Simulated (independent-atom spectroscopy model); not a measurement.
Calculated for a thin film: kinematic factor at the mean atomic weight, Rutherford cross section in the laboratory frame with L'Ecuyer screening, area = atoms × cross section. Energy loss, isotope splitting and nuclear resonances are left out, resolution is ideal, and atoms about as light as the ion give no peak. Conditions: 1.5 MeV ⁴He ions, scattering angle 120°.

Q: Every element of the compound shows at least one peak. Which elements are present, and in what ratio?

| energy (keV) | relative intensity |
| --- | --- |
| 1110 | 3.4 |
| 1248 | 100.0 |

In this model the signal per atom, relative to the largest, is 0.442 for the peak at 1110, 1.00 for the peak at 1248.

A: CaZn₁₃. Assignments: 1110 Ca, 1248 Zn. Intensity over signal per atom gives Ca 3.4/0.442 ≈ 7.7, Zn 100.0/1.00 ≈ 100, in the ratio 1 : 13.
